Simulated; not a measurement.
GeO$_{2}$ (rutile, P4_2/mnm) at seven volumes, PBEsol (plane waves, PAW), shape and atoms relaxed at each. One row is withheld.

| V (Å³/atom) | P (GPa) | gap on the k-mesh (eV) |
|---|---|---|
| 8.577 | 27.20 | 2.82 |
| 8.859 | 16.38 | 2.35 |
| 9.142 | 7.40 | 1.93 |
| 9.425 | 0.01 | 1.57 |
| 9.708 | -5.97 | 1.25 |
| 9.990 | -10.67 | 1.00 |
| 10.273 | ? | ? |

Q: Fit the shown pressures and predict the withheld one.

A: P = (3/2)B₀(x^(7/2) − x^(5/2))[1 + (3/4)(B′ − 4)(x − 1)] with x = (V₀/V)^(2/3). Least squares on the six rows gives V₀ = 9.427 Å³/atom, B₀ = 219 GPa, B′ = 5.81. At V = 10.273, x = 0.9443 and P = -14.65 GPa. The run itself gave -14.19 GPa.

Q: Do the same for the gap.

A: A parabola in y = ln(V/V₀) gives E_g = 1.57 + (-11.1)y + (23)y² eV; at y = 0.0859 that is 0.78 eV. The run gave 0.81 eV.

The PBEsol relaxation kept the symmetry of its start; phonons on a q-mesh show no instability. Scalar-relativistic: spin–orbit coupling is off unless named, which matters more the heavier the elements.

Potentials: the later of the program's two PAW sets.
